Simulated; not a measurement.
Input:

Input:
```yaml
crystal:
  lattice:
    - [2.8402228382, 0.0, 0.0]
    - [-1.4201114191, 2.4597051303, 0.0]
    - [0.0, 0.0, 5.0569363288]
  atoms:
    - { symbol: Ta, position: [0.6666666667, 0.3333333333, 0.75] }
    - { symbol: Ta, position: [0.3333333333, 0.6666666667, 0.25] }
kpoints:
  mp_grid: { grid: [16, 16, 8] }
  band_path:
    path:
      - [[0.0, 0.0, 0.0], [0.5, 0.0, 0.0], [0.3333333333, 0.3333333333, 0.0], [0.0, 0.0, 0.0], [0.0, 0.0, 0.5], [0.5, 0.0, 0.5], [0.3333333333, 0.3333333333, 0.5], [0.0, 0.0, 0.5]]  # Γ-M-K-Γ-A-L-H-A
      - [[0.5, 0.0, 0.5], [0.5, 0.0, 0.0]]  # L-M
      - [[0.3333333333, 0.3333333333, 0.5], [0.3333333333, 0.3333333333, 0.0]]  # H-K
    npoints: 12
basis: { xc_grid: 2 }
hamiltonian:
  xc: lda
  pseudopotentials: { kind: paw }
scf:
  n_extra_bands: 8
  convergence: { dr2_threshold: 0.0000000001 }
  occupations: { method: gaussian, width: 0.1 }
checkpoint: { write: metal.run }
output:
  forces: true
  stress: true
  eigenvalues: true
  cutoff_correction: 700 eV
  dos:
    e_range: [-15.0, 12.0]
    de: 0.05
    nscf_kmesh: { grid: [25, 25, 12] }
    projected: { site_lists: { cell: [Ta] } }
```

Output (shortened):

```
Pseudopotential: Ta, paw, valence charge 13
Functional definition: SPW92
Crystal: 2 atoms, lattice volume = 35.328 Å³
Basis set: ecut = 420 eV, 701 PW (Γ), exchange–correlation on 40×40×72 points (8 copies of the dense FFT grid, shifted against one another)
Bands: 21, of which v1, the nominal top of the filled ones, is band 13 counted from 1 (12 counted from 0)
Symmetry: 24 space group operations
Space group: P63/mmc (ITA 194), of the structure as read, at distance tolerance 3.3e-5 Å
k-points: 150 of 2048
SCF iter   1: F=—  HF=-19364.621099 eV  |F-HF|=—  |Δ(HF+E_count)|=         —  Δρ=8.51e-3  dr2=2.24e-2  ethr=1.77e-3  ⟨swp⟩=5.4  Hψ=14210  notcnv=0  defer=91
preconditioner: auto → Kerker (q_TF=auto, 2.592 Å⁻¹)
SCF iter   2: F=—  HF=-19364.616439 eV  |F-HF|=—  |Δ(HF+E_count)|=   4.66e-3  Δρ=5.36e-3  dr2=9.63e-3  ethr=8.61e-5  ⟨swp⟩=1.0  Hψ=4350  notcnv=0  defer=109
SCF iter   3: F=—  HF=-19364.613243 eV  |F-HF|=—  |Δ(HF+E_count)|=   3.20e-3  Δρ=5.22e-4  dr2=5.09e-5  ethr=3.70e-5  ⟨swp⟩=2.0  Hψ=3616  notcnv=0  defer=109
SCF iter   4: F=—  HF=-19364.613224 eV  |F-HF|=—  |Δ(HF+E_count)|=   1.89e-5  Δρ=1.20e-4  dr2=3.10e-6  ethr=1.96e-7  ⟨swp⟩=2.7  Hψ=5068  notcnv=0  defer=109
SCF iter   5: F=—  HF=-19364.613223 eV  |F-HF|=—  |Δ(HF+E_count)|=   1.02e-6  Δρ=3.03e-5  dr2=1.79e-7  ethr=1.19e-8  ⟨swp⟩=1.9  Hψ=3311  notcnv=0  defer=109
SCF iter   6: F=—  HF=-19364.613223 eV  |F-HF|=—  |Δ(HF+E_count)|=   1.63e-7  Δρ=4.16e-6  dr2=2.89e-9  ethr=6.87e-10  ⟨swp⟩=2.1  Hψ=3493  notcnv=0  defer=109
SCF iter   7: F=-19364.613223 eV  HF=-19364.613223 eV  |F-HF|=2.18e-11  |Δ(HF+E_count)|=  5.53e-10  Δρ=3.81e-7  dr2=3.01e-11  ethr=1.00e-12  ⟨swp⟩=7.2  Hψ=14085  notcnv=0
SCF 1 converged in 7 iterations: F = -19364.613223 eV  dr2 = 3.01e-11
NSCF: frozen V_eff on 111 k-points
NSCF: frozen V_eff on 455 k-points
SCF converged after 7 iterations
Free energy (F): -19364.613223 eV
Harris-Foulkes:  -19364.613223 eV  (|F-HF|=2.18e-11)
Internal energy: -19364.599560 eV  (E = F + TS)
E sigma→0 (E₀):  -19364.606391 eV
Entropy (-TS):   -0.013662 eV (-6.831 meV/atom)
Estimated correction to a cutoff of 700 eV: -0.001598 eV
Fermi energy:    19.133304 eV
--- Per-component energies (eV) ---
  E_band       = -203.137187
  E_kinetic    = 734.996056
  E_local      = -1093.126579  (includes V_loc(G=0)·N_el)
  E_nonlocal   = 41.988510
  E_hartree    = 379.134277
  E_xc         = -434.277011
  E_vxc        = -408.919469  (∫ρ·V_xc dr)
  E_paw        = -16298.100452  (= ΣΔE_a)
  E_vpaw       = -236.344710  (= ΣTr[D̂ρ^β])
  E_aug_tail   = 0.000274  (compensation charges beyond the density's cutoff)
  E_ewald      = -2695.732441
  E_core_change = 0.517806  (= ΣΔE_core)
  E_smearing   = -0.013662  (= −TS)
  E_closure    = 0.000000  (closes the sum)
  Σ components = -19364.613223   (vs F -19364.613223, Δ=0.00e0)
  [band-id]    e_kinetic+e_local+e_nonlocal+2·e_hartree+e_vxc+e_vpaw+e_augmentation_tail = -203.137364   (vs E_band -203.137187, Δ=-1.77e-4)
--- Forces (eV/Å), atoms counted from 1 ---
  atom   1  Ta     0.00000000     0.00000000     0.00000000
  atom   2  Ta     0.00000000     0.00000000     0.00000000
  max |Σ_I F_I| component: 2.31e-18 eV/Å
--- Stress (GPa, compression-positive) ---
        0.000004       0.000000       0.000000
        0.000000       0.000004       0.000000
        0.000000       0.000000      -0.001007
  P = ⅓ Tr σ = -0.0003 GPa (-0.003 kbar)
--- Band table (eV; the first three rows and the last of 150) ---
  k-point 0: bands = ["-48.2706", "-48.1910", "-15.3493", "-14.3309", "-14.2054", "-14.2054", "-14.1046", "-14.1046", "10.7745", "14.0365", "18.4600", "19.3311", "19.6849", "19.6849", "20.2962", "20.2962", "22.2225", "22.2225", "24.5743", "24.5743", "28.6085"]…
  k-point 1: bands = ["-48.2676", "-48.1941", "-15.3130", "-14.3724", "-14.2016", "-14.2016", "-14.1084", "-14.1084", "10.9215", "13.9843", "18.3881", "19.0639", "19.6638", "19.6638", "20.2344", "20.2344", "22.3686", "22.3686", "24.5580", "24.5580", "29.1031"]…
  k-point 2: bands = ["-48.2590", "-48.2028", "-15.2086", "-14.4893", "-14.1907", "-14.1907", "-14.1194", "-14.1194", "11.3426", "13.7849", "18.2044", "18.4995", "19.6333", "19.6333", "20.0785", "20.0785", "22.7558", "22.7558", "24.4651", "24.4651", "30.3612"]…
  k-point 149: bands = ["-48.1053", "-48.1053", "-15.1877", "-15.1877", "-14.9890", "-14.9890", "-14.4970", "-14.4970", "16.3545", "16.3545", "17.2290", "17.2290", "18.5872", "18.5872", "20.7125", "20.7125", "24.6910", "24.6910", "28.9257", "28.9257", "29.4423"]
```

Cost: very roughly 25 core-seconds on shared cores.

Space group P6_3/mmc (hcp (Mg type)). The workflow started from a Materials Project entry (that database holds measured and hypothetical structures alike); the Crystallography Open Database copy checked does not list it. It is not the phase usual at ambient conditions (space group No. 229). The cell was relaxed with LDA under the symmetry of its start. At this level the phase is dynamically unstable (imaginary phonons). The run is not spin-polarised. Scalar-relativistic: spin–orbit coupling is off unless named, which matters more the heavier the elements.

Potentials: the later of the program's two PAW sets.

The program is a plane-wave DFT code.
